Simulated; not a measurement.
According to the unnamed program at the r²SCAN level (PAW), V in the diamond structure (Fd-3m) relaxes to a = 5.685 Å. V has 4 nearest neighbours from 2.46 Å (tetrahedral).

Electronic character: metallic (no gap). The magnetic state found is ferromagnetic.

The start of the workflow was typed in or built on a structure type; neither database checked (COD, Materials Project) lists it. It is not the phase usual at ambient conditions (space group No. 229). Symmetry was held in the r²SCAN relaxation; whether a distortion lowers the energy is not shown. The final state is ferromagnetic, chosen from 4 collinear starts compared on coarse meshes (ties went to the first, and starts can fall back to one state), not a proven ground state. The program gave a warning on the electronic state, which may not be the lowest.

Potentials: the earlier of the program's two PAW sets. The files were generated under PBE; for other functionals the program regenerates the frozen cores, and for LDA and PBEsol the local potential too.
